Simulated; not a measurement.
## Is this Mg3S2O stable against decomposition?

Theory: DFT PBE, scalar-relativistic, plane waves, PAW. Settings: cutoff 420 eV, Γ-centred meshes spaced at most about 0.3 Å⁻¹, and about 0.25 Å⁻¹ or finer for metals (2π included), Gaussian smearing. Spin is collinear in cells that carry moments; the others ran without spin or lost their moments.

Energies over the elements count from the elements' standard structures at the same level (O₂ as a molecule), with no fitted energy shifts.

These are static total energies at zero pressure. The reference form of S is held partly by dispersion forces, which this level lacks. Another magnetic order may lie lower.

The competitors are the elements and 13 reference phases of this chemical system (from databases or known types, among them Mg2SO, MgO, MgO2, MgS, MgS2, MgS2O7, MgS3, MgSO4), relaxed at the same level; other known phases may be missing.

The candidate was reached from: CeB2Ru3 type (P6/mmm).

```xyz
6
Lattice="6.3482 0.0000 0.0000 -3.1741 5.4977 0.0000 0.0000 0.0000 3.4024" Properties=species:S:1:pos:R:3 pbc="T T T"
Mg    3.1741    0.0000    1.7012
Mg    1.5871    2.7489    1.7012
Mg   -1.5871    2.7489    1.7012
S     0.0000    3.6651    0.0000
S     3.1741    1.8326    0.0000
O     0.0000    0.0000    0.0000
```

Question: Where does it stand against these competitors?

Answer: Not stable. Its formation energy is -0.526 eV/atom. The lowest competing mixture at this composition is this:

```json
{"phase": "MgO", "space group": "Fm-3m (No. 225)", "source": "Materials Project", "share of atoms": "0.3333", "ΔE_f (eV/atom)": "-2.685"}
{"phase": "MgS", "space group": "Fm-3m (No. 225)", "source": "textbook type", "share of atoms": "0.6667", "ΔE_f (eV/atom)": "-1.444"}
```

The mixture lies at -1.858 eV/atom, and the candidate lies 1.33 eV/atom above it. The candidate matches no cell in the subsets of the Crystallography Open Database and the Materials Project at hand. A phase this far over the hull is unlikely to be made. It carries parallel moments up to 0.5 μB.
